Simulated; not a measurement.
# LuP2, settings compared

Launch command:

```bash
dft run input.yaml --threads 1 --pin off --max-ram 2560MiB --backend cpu --events-out ev --progress --plain --runs-dir out
```

Input:

```yaml
crystal:
  lattice:
    - [-4.447027, 2.581836, 0.0]
    - [0.0, 2.581836, 4.599833]
    - [4.447027, 2.581836, 0.0]
  atoms:
    - { symbol: Lu, position: [0.0, 0.0, 0.0] }
    - { symbol: Lu, position: [0.75, 0.5, 0.25] }
    - { symbol: P, position: [0.66328, 0.0, 0.33672] }
    - { symbol: P, position: [0.33672, 0.0, 0.66328] }
    - { symbol: P, position: [0.08672, 0.5, 0.91328] }
    - { symbol: P, position: [0.41328, 0.5, 0.58672] }
  symmetry: { tolerance: 0.0003 }
kpoints:
  mp_grid: { grid: [5, 5, 5], shift: [0, 0, 0] }
magnetization:
  spin_polarized: false
scf:
  occupations: { method: fermi_dirac }
hamiltonian:
  pseudopotentials: { kind: paw }
  xc: r2scan
basis:
  ecutwfc: 500
output:
  forces: true
  stress: true
  eigenvalues: true
  write_density: true
  write_potential: true
  elf: true
  volumetric_format: npy
relax:
  max_steps: 40
  cell: {}
```

Origin of the cell: a known structure type with other elements, at an estimated volume, so it need not be a known compound.

The smearing width isn't typed, so it takes its default of 0.1 eV.

Output of this run (shortened):

```
Pseudopotentials: kind: paw
Pseudopotential: Lu, paw, valence charge 25, recommended cutoff 500 eV (meta_gga), Lu.paw
Pseudopotential: P, paw, valence charge 5, recommended cutoff 500 eV (meta_gga), P.paw
Functional definition: r2SCAN
  exchange = r2scan_x(k0 = k0, k1 = k1, a1 = a1)
  correlation = r2scan_c
Crystal: 6 atoms, lattice volume = 105.626 Å³
Basis set: ecut = 500 eV, 2685 PW (Γ), exchange–correlation on 160×160×160 points (64 copies of the dense FFT grid, shifted against one another)
Bands: 42, of which v1, the nominal top of the filled ones, is band 35 counted from 1 (34 counted from 0)
Symmetry: 8 space group operations
Space group: Fddd (ITA 70), of the structure as read, at distance tolerance 1.4e-3 Å
[… 7 lines left out …]
Initial density: superposition of atomic densities (neutral atoms: chi_scale 0, normalization atom), corrected by the library's trained network
Functional: x = r2scan, c = r2scan; τ floored in thin density (d = 2e-4 eV/Å³)
SCF iter   1: F=—  HF=-32528.537933 eV  Δρ=9.62e-3  dr2=1.02e-1  dr2_τ=5.94e-2
SCF iter   2: F=—  HF=-32528.634225 eV  Δρ=6.24e-3  dr2=1.81e-2  dr2_τ=6.67e-3  defer=4
SCF iter   3: F=—  HF=-32528.608795 eV  Δρ=3.45e-3  dr2=6.20e-3  dr2_τ=4.84e-4  defer=4
SCF iter   4: F=—  HF=-32528.611184 eV  Δρ=9.90e-4  dr2=5.26e-4  dr2_τ=7.53e-5  defer=4
SCF iter   5: F=—  HF=-32528.611505 eV  Δρ=1.77e-4  dr2=4.07e-5  dr2_τ=4.23e-6  defer=4
SCF iter   6: F=—  HF=-32528.611502 eV  Δρ=5.89e-5  dr2=4.20e-6  dr2_τ=1.76e-7  defer=4
SCF iter   7: F=—  HF=-32528.611504 eV  Δρ=1.48e-5  dr2=2.69e-7  dr2_τ=1.76e-8  defer=4
SCF iter   8: F=-32528.611504 eV  HF=-32528.611504 eV  Δρ=4.28e-6  dr2=3.05e-8  dr2_τ=8.63e-10
relax step   1: F+E_penalty+E_count = -32528.611504 eV  Δ(F+E_penalty+E_count) = +0.000e0 eV  max|allowed force component| = 7.757e-1 eV/Å  Δτ_max = 0.0000 Å  P = -1.605 GPa  Ω = 105.626 Å³ […]
relax step   2: F+E_penalty+E_count = -32529.299628 eV  Δ(F+E_penalty+E_count) = -6.881e-1 eV  max|allowed force component| = 6.135e-1 eV/Å  Δτ_max = 0.1604 Å  P = -2.076 GPa  Ω = 105.334 Å³ […]
relax step   3: F+E_penalty+E_count = -32529.372205 eV  Δ(F+E_penalty+E_count) = -7.258e-2 eV  max|allowed force component| = 8.024e-1 eV/Å  Δτ_max = 0.1948 Å  P = +4.633 GPa  Ω = 100.818 Å³ […]
relax step   4: F+E_penalty+E_count = -32529.533606 eV  Δ(F+E_penalty+E_count) = -1.614e-1 eV  max|allowed force component| = 2.340e-1 eV/Å  Δτ_max = 0.0783 Å  P = -1.033 GPa  Ω = 105.222 Å³ […]
relax step   5: F+E_penalty+E_count = -32529.553586 eV  Δ(F+E_penalty+E_count) = -1.998e-2 eV  max|allowed force component| = 8.325e-2 eV/Å  Δτ_max = 0.0285 Å  P = -0.275 GPa  Ω = 104.750 Å³ […]
relax step   6: F+E_penalty+E_count = -32529.557236 eV  Δ(F+E_penalty+E_count) = -3.650e-3 eV  max|allowed force component| = 1.001e-2 eV/Å  Δτ_max = 0.0084 Å  P = -0.032 GPa  Ω = 104.500 Å³ […]
relax step   7: F+E_penalty+E_count = -32529.558062 eV  Δ(F+E_penalty+E_count) = -8.265e-4 eV  max|allowed force component| = 2.658e-3 eV/Å  Δτ_max = 0.0018 Å  P = +0.019 GPa  Ω = 104.311 Å³ […]
relax step   8: F+E_penalty+E_count = -32529.557964 eV  Δ(F+E_penalty+E_count) = +9.851e-5 eV  max|allowed force component| = 2.783e-3 eV/Å  Δτ_max = 0.0000 Å  P = +0.017 GPa  Ω = 104.311 Å³  stress off target by 2.90e-2 GPa […]
SCF 8 converged in 7 iterations: F = -32529.557964 eV  dr2 = 9.05e-12
basis re-selected at this cell: Δ(F+E_penalty+E_count) = +9.851e-5 eV, ΔP = -0.001 GPa vs the last step (what re-selecting the basis moved, of the pressure what is left beyond the Pulay corre […]
SCF converged after 7 iterations
Free energy (F): -32529.557964 eV
Harris-Foulkes:  -32529.557964 eV  (|F-HF|=1.09e-11)
Internal energy: -32529.499857 eV  (E = F + TS)
E sigma→0 (E₀):  -32529.528911 eV
Entropy (-TS):   -0.058106 eV (-9.684 meV/atom)
Fermi energy:    14.099508 eV
--- Per-component energies (eV) ---
  E_band       = 121.263854
  E_kinetic    = 1132.501809
  E_local      = -14747.216408  (includes V_loc(G=0)·N_el)
  E_nonlocal   = 1267.830465
  E_hartree    = 6292.111947
  E_xc         = -669.888460
  E_vxc        = -855.081729  (∫ρ·V_xc dr)
  E_paw        = -17069.033415  (= ΣΔE_a)
  E_vpaw       = 695.133467  (= ΣTr[D̂ρ^β])
  E_aug_tail   = 0.000028  (compensation charges beyond the density's cutoff)
  E_vtau       = 43.872280  (kinetic-family band-sum trace: ∫τ·v_τ [+ j·A + Jᵃ·Aᵃ] dr)
  E_ewald      = -8736.797502
  E_core_change = 0.991677  (= ΣΔE_core)
  E_smearing   = -0.058106  (= −TS)
  Σ components = -32529.557964   (vs F -32529.557964, Δ=0.00e0)
--- Forces (eV/Å), atoms counted from 1 ---
  atom   1  Lu     0.000000     0.000000     0.000000
  atom   2  Lu     0.000000     0.000000     0.000000
  atom   3  P      0.002783     0.000000     0.000000
  atom   4  P     -0.002783     0.000000    -0.000000
  atom   5  P     -0.002783     0.000000     0.000000
  atom   6  P      0.002783     0.000000    -0.000000
  max |Σ_I F_I| component: 6.94e-18 eV/Å
--- Stress (GPa, compression-positive) ---
        0.029007       0.000000       0.000000
        0.000000       0.022018       0.000000
        0.000000       0.000000       0.001182
  P = ⅓ Tr σ = 0.0174 GPa (0.174 kbar)
--- Relaxed structure (7 steps of the walk, 7 accepted, 1 SCFs on fresh bases) ---
  F+E_penalty+E_count = -32529.557964 eV   max|allowed force component| = 2.783e-3 eV/Å   (the final SCF, on the basis selected at the relaxed cell)
  cell:  # Å, volume = 104.3107 Å³
    - [-4.650176, 2.588472, 0.0]
    - [0.0, 2.588472, 4.332972]
    - [4.650176, 2.588472, 0.0]
  atoms:
    - { symbol: Lu, position: [-2.600e-19, 0.0, 2.600e-19] }
    - { symbol: Lu, position: [0.75, 0.5, 0.25] }
    - { symbol: P, position: [0.628216, 0.0, 0.371784] }
    - { symbol: P, position: [0.371784, 0.0, 0.628216] }
    - { symbol: P, position: [0.121784, 0.5, 0.878216] }
    - { symbol: P, position: [0.378216, 0.5, 0.621784] }
```

The same input was run again with these changes:

1. `scf.lower_state_search` default → "off"; `kpoints.mp_grid.shift` [0, 0, 0] → [0.5, 0.5, 0.5]; `basis.ecutwfc` 500 → "51.4 Ry"
2. `scf.occupations.method` fermi_dirac → tetrahedron_uncorrected
3. `scf.occupations.method` fermi_dirac → cold; `scf.occupations.width` default → 0.025
4. `basis.ecutwfc` 500 → "400 K"; `scf.max_iter` default → 50

```json
{"run": "base", "end": "converged", "SCF iterations": "58", "volume (Å³/atom)": "17.39", "max force component (eV/Å)": "0.003", "moment (μB)": "–", "ΔE(σ→0) (meV/atom)": "0"}
{"run": "1", "end": "converged", "SCF iterations": "60", "volume (Å³/atom)": "17.43", "max force component (eV/Å)": "0.001", "moment (μB)": "–", "ΔE(σ→0) (meV/atom)": "-37.46"}
{"run": "2", "end": "converged", "SCF iterations": "55", "volume (Å³/atom)": "17.41", "max force component (eV/Å)": "0.001", "moment (μB)": "–", "ΔE(σ→0) (meV/atom)": "0.99"}
{"run": "3", "end": "converged", "SCF iterations": "78", "volume (Å³/atom)": "17.35", "max force component (eV/Å)": "0.002", "moment (μB)": "–", "ΔE(σ→0) (meV/atom)": "-0.33"}
{"run": "4", "end": "input refused", "SCF iterations": "0", "volume (Å³/atom)": "–", "max force component (eV/Å)": "–", "moment (μB)": "–", "ΔE(σ→0) (meV/atom)": "–"}
```

Energies are compared only where functional, datasets, charge and starting cell are the same.

Caveats of the base run: no spin-orbit coupling, though heavy elements are present; the k mesh is coarse if the cell is a metal; the relaxation held the start's symmetry, so the end may be a saddle point.

Run 2: forces and stress under tetrahedra may miss the slope of the energy.

The base run took 3.4 min on 1 thread of Arm Neoverse V1, with other jobs on the host, peak memory 0.74 GiB, from the program's own first density.
